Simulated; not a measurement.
Input file for the program:

Input:
```yaml
crystal:
  lattice:
    - [2.9066151834, 0.0, 0.0]
    - [-1.4533075917, 2.5172025879, 0.0]
    - [0.0, 0.0, 2.8516222793]
  atoms:
    - { symbol: Ta, position: [0.0, 0.0, 0.5] }
    - { symbol: N, position: [0.6666666667, 0.3333333333, 0.0] }
kpoints:
  mp_grid: { grid: [16, 16, 14] }
  band_path:
    path:
      - [[0.0, 0.0, 0.0], [0.5, 0.0, 0.0], [0.3333333333, 0.3333333333, 0.0], [0.0, 0.0, 0.0], [0.0, 0.0, 0.5], [0.5, 0.0, 0.5], [0.3333333333, 0.3333333333, 0.5], [0.0, 0.0, 0.5]]  # Γ-M-K-Γ-A-L-H-A
      - [[0.5, 0.0, 0.5], [0.5, 0.0, 0.0]]  # L-M
      - [[0.3333333333, 0.3333333333, 0.5], [0.3333333333, 0.3333333333, 0.0]]  # H-K
    npoints: 12
basis: { xc_grid: 2 }
hamiltonian:
  xc: lda
  pseudopotentials: { kind: paw }
scf:
  n_extra_bands: 8
  convergence: { dr2_threshold: 0.0000000001 }
  occupations: { method: gaussian, width: 0.05 }
checkpoint: { write: metal.run }
output:
  forces: true
  stress: true
  eigenvalues: true
  cutoff_correction: 700 eV
  dos:
    e_range: [-15.0, 12.0]
    de: 0.05
    nscf_kmesh: { grid: [25, 25, 22] }
    projected: { site_lists: { cell: [N, Ta] } }
```

Output (shortened):

```
Pseudopotential: Ta, paw, valence charge 13
Pseudopotential: N, paw, valence charge 5
Functional definition: SPW92
Crystal: 2 atoms, lattice volume = 20.864 Å³
Basis set: ecut = 420 eV, 405 PW (Γ), exchange–correlation on 40×40×40 points (8 copies of the dense FFT grid, shifted against one another)
Bands: 17, of which v1, the nominal top of the filled ones, is band 9 counted from 1 (8 counted from 0)
Symmetry: 12 space group operations
Space group: P-6m2 (ITA 187), of the structure as read, at distance tolerance 2.8e-5 Å
k-points: 240 of 3584 (time reversal used)
SCF iter   1: F=—  HF=-10059.288833 eV  |F-HF|=—  |Δ(HF+E_count)|=         —  Δρ=1.63e-2  dr2=5.84e-2  ethr=1.77e-3  ⟨swp⟩=6.0  Hψ=20603  notcnv=0  defer=42
preconditioner: auto → none
SCF iter   2: F=—  HF=-10059.277941 eV  |F-HF|=—  |Δ(HF+E_count)|=   1.09e-2  Δρ=7.23e-3  dr2=1.19e-2  ethr=3.24e-4  ⟨swp⟩=1.7  Hψ=6223  notcnv=0  defer=512
SCF iter   3: F=—  HF=-10059.275195 eV  |F-HF|=—  |Δ(HF+E_count)|=   2.75e-3  Δρ=5.98e-4  dr2=5.15e-5  ethr=6.60e-5  ⟨swp⟩=2.3  Hψ=4760  notcnv=0  defer=661
SCF iter   4: F=—  HF=-10059.275165 eV  |F-HF|=—  |Δ(HF+E_count)|=   2.98e-5  Δρ=1.07e-4  dr2=2.40e-6  ethr=2.86e-7  ⟨swp⟩=2.4  Hψ=5091  notcnv=0  defer=661
SCF iter   5: F=—  HF=-10059.275165 eV  |F-HF|=—  |Δ(HF+E_count)|=   4.84e-7  Δρ=1.68e-5  dr2=1.58e-8  ethr=1.34e-8  ⟨swp⟩=2.5  Hψ=4697  notcnv=0  defer=661
SCF iter   6: F=—  HF=-10059.275165 eV  |F-HF|=—  |Δ(HF+E_count)|=   7.92e-7  Δρ=1.65e-6  dr2=1.43e-10  ethr=8.78e-11  ⟨swp⟩=2.0  Hψ=4603  notcnv=0  defer=661
SCF iter   7: F=-10059.275165 eV  HF=-10059.275165 eV  |F-HF|=1.82e-12  |Δ(HF+E_count)|=  6.37e-11  Δρ=1.20e-7  dr2=1.13e-12  ethr=1.00e-12  ⟨swp⟩=8.4  Hψ=17555  notcnv=0
SCF 1 converged in 7 iterations: F = -10059.275165 eV  dr2 = 1.13e-12
NSCF: frozen V_eff on 111 k-points
NSCF: frozen V_eff on 780 k-points
SCF converged after 7 iterations
Free energy (F): -10059.275165 eV
Harris-Foulkes:  -10059.275165 eV  (|F-HF|=1.82e-12)
Internal energy: -10059.275045 eV  (E = F + TS)
E sigma→0 (E₀):  -10059.275105 eV
Entropy (-TS):   -0.000120 eV (-0.060 meV/atom)
Estimated correction to a cutoff of 700 eV: -0.007504 eV
Fermi energy:    20.594959 eV
--- Per-component energies (eV) ---
  E_band       = -45.290413
  E_kinetic    = 501.694835
  E_local      = -588.123939  (includes V_loc(G=0)·N_el)
  E_nonlocal   = 67.268067
  E_hartree    = 197.990046
  E_xc         = -278.505550
  E_vxc        = -282.875036  (∫ρ·V_xc dr)
  E_paw        = -8267.733237  (= ΣΔE_a)
  E_vpaw       = -139.234652  (= ΣTr[D̂ρ^β])
  E_aug_tail   = 0.000219  (compensation charges beyond the density's cutoff)
  E_ewald      = -1692.204432
  E_core_change = 0.338947  (= ΣΔE_core)
  E_smearing   = -0.000120  (= −TS)
  E_closure    = 0.000000  (closes the sum)
  Σ components = -10059.275165   (vs F -10059.275165, Δ=0.00e0)
  [band-id]    e_kinetic+e_local+e_nonlocal+2·e_hartree+e_vxc+e_vpaw+e_augmentation_tail = -45.290415   (vs E_band -45.290413, Δ=-1.90e-6)
--- Forces (eV/Å), atoms counted from 1 ---
  atom   1  Ta     0.00000000     0.00000000     0.00000000
  atom   2  N      0.00000000     0.00000000     0.00000000
  max |Σ_I F_I| component: 7.40e-17 eV/Å
--- Stress (GPa, compression-positive) ---
       -0.009442       0.000000       0.000000
        0.000000      -0.009442       0.000000
        0.000000       0.000000      -0.004710
  P = ⅓ Tr σ = -0.0079 GPa (-0.079 kbar)
--- Band table (eV; the first three rows and the last of 240) ---
  k-point 0: bands = ["-47.7123", "-14.0524", "-13.7749", "-13.7749", "2.8042", "15.8929", "15.8929", "16.2491", "17.6584", "23.1525", "24.3066", "24.3066", "24.7176", "24.7176", "33.7843", "37.0431", "37.0431"]
  k-point 1: bands = ["-47.7094", "-14.1088", "-13.7704", "-13.7704", "2.9190", "15.8719", "15.9369", "15.9369", "17.9760", "23.3325", "23.5405", "23.5405", "25.2866", "25.2866", "34.0080", "37.1253", "37.1253"]
  k-point 2: bands = ["-47.7012", "-14.2638", "-13.7577", "-13.7577", "3.2475", "15.0485", "16.0614", "16.0614", "18.6949", "22.5857", "22.5857", "23.8109", "25.6443", "25.6443", "34.5977", "37.5224", "37.5224"]
  k-point 239: bands = ["-47.5562", "-14.7588", "-14.4989", "-14.3446", "4.9262", "12.1306", "13.9180", "16.6919", "20.2381", "25.3136", "25.9114", "27.5348", "28.3835", "30.3219", "32.6993", "33.5058", "34.4615"]
```

Cost: very roughly 40 core-seconds on shared cores.

The workflow started from a Materials Project entry (that database holds measured and hypothetical structures alike); the Crystallography Open Database files this formula in space group No. 187, but the cells were not matched. This is the tungsten-carbide-type phase, not the phase usual at ambient conditions, which is hexagonal ε-TaN (CoSn type). The cell was relaxed with LDA under the symmetry of its start; of distortions, only those at the zone centre were tested. No spin polarisation was allowed. A small band overlap can be real or an error of a semilocal functional. Scalar-relativistic: spin–orbit coupling is off unless named, which matters more the heavier the elements.

Potentials: the later of the program's two PAW sets.

The program is a plane-wave DFT code.
